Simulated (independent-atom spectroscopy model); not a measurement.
Calculated for a thin film: kinematic factor at the mean atomic weight, Rutherford cross section in the laboratory frame with L'Ecuyer screening, area = atoms × cross section. Energy loss, isotope splitting and nuclear resonances are left out, resolution is ideal, and atoms about as light as the ion give no peak. Conditions: 2 MeV ⁴He ions, scattering angle 165°.

Problem. Which composition gives this spectrum?

| energy (keV) | relative intensity |
| --- | --- |
| 1501 | 51.9 |
| 1820 | 100.0 |

In this model the signal per atom, relative to the largest, is 0.135 for the peak at 1501, 1.00 for the peak at 1820.

A. ErMn₂
B. ErMn₁₂
C. Er₁₂Mn₂₃
D. Er₆Mn₂₃

Solution. D. Assignments: 1501 Mn, 1820 Er. Intensity over signal per atom gives Mn 51.9/0.135 ≈ 380, Er 100.0/1.00 ≈ 100, in the ratio 23 : 6.
